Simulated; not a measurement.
ScSiO:
```xyz
6
Lattice="3.2319 0.0000 0.0000 0.0000 3.2319 0.0000 0.0000 0.0000 7.4491" Properties=species:S:1:pos:R:3 pbc="T T T"
Sc     0.0000     1.6160     4.9636
Sc     1.6160     0.0000     2.4855
Si     0.0000     0.0000     0.0000
Si     1.6160     1.6160     0.0000
O      1.6160     0.0000     4.5584
O      0.0000     1.6160     2.8907
```

Relaxed with PBEsol. Special points in fractions of this cell's reciprocal vectors: Γ (0.000, 0.000, 0.000); X (0.000, 0.500, 0.000); M (0.500, 0.500, 0.000); Z (0.000, 0.000, 0.500); R (0.000, 0.500, 0.500); A (0.500, 0.500, 0.500).

### Question
List the band energies nearest the Fermi level at these points for DFT-PBEsol with PAW potentials.

### Answer
In eV from the Fermi level; about four levels below and three above (degenerate sets whole), none deeper than 8.9 eV; points with the same levels are listed once.

```json
[
 {"k": "Γ", "below": "-2.13 -1.29 -1.29 -0.90", "above": "0.08 1.70 2.23"},
 {"k": "X", "below": "-4.41 -4.41 -1.13 -1.13", "above": "1.40 1.40 1.86 1.86"},
 {"k": "M", "below": "-3.83 -3.83 -0.56 -0.56", "above": "1.85 1.85 2.84 2.84"},
 {"k": "Z", "below": "-1.22 -1.22 -0.73 -0.22", "above": "2.01 2.28 2.28"},
 {"k": "R", "below": "-4.36 -4.36 -1.78 -1.78", "above": "1.55 1.55 2.39 2.39"},
 {"k": "A", "below": "-3.62 -3.62 -1.11 -1.11", "above": "1.93 1.93 2.58 2.58"}
]
```

Space group P4/nmm. The start of the workflow was typed in or built on a structure type; neither database checked (COD, Materials Project) lists it. Whether it is the stable phase at ambient conditions was not checked. The PBEsol relaxation kept the symmetry of its start; phonons show weakly imaginary modes. No spin polarisation was allowed.

Potentials: the earlier of the program's two PAW sets. The files were generated under PBE; for other functionals the program regenerates the frozen cores, and for LDA and PBEsol the local potential too.
